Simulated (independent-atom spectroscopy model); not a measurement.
Simulated: angle-resolved photoelectron peak ratio of a uniform film on a substrate, with effective attenuation lengths from TPP-2M inelastic mean free paths (nominal band gaps) corrected for elastic scattering by the single-scattering albedo, Dirac-Hartree-Slater cross sections, magic-angle geometry in the dipole approximation. Angles are from the surface normal. Film Be (1.71 g/cm³) on InP (4.81 g/cm³), photon energy 5414.7 eV, peaks Be 1s (film) and In 2p3/2 (substrate).

Attenuation lengths: 9.68 nm for the film peak in the film, 3.68 nm for the substrate peak in the film and 2.98 nm in the substrate.

Q: The model is R = R∞·[1 − exp(−d/(L_f cos θ))]/exp(−d/(L_s cos θ)), with L_f and L_s the lengths of the film and substrate peaks in the film, and R∞ = 0.01628 the ratio of the two bulk signals. How thick is the film?

```csv
emission angle (°),film/substrate ratio
0,0.00451
10,0.00461
20,0.00492
30,0.00554
40,0.00665
45,0.00752
50,0.00876
55,0.0106
```

A: d = 1.8 nm. At normal emission 1 − exp(−d/L_f) = 0.170 and exp(−d/L_s) = 0.613, which gives R ≈ 0.00451.
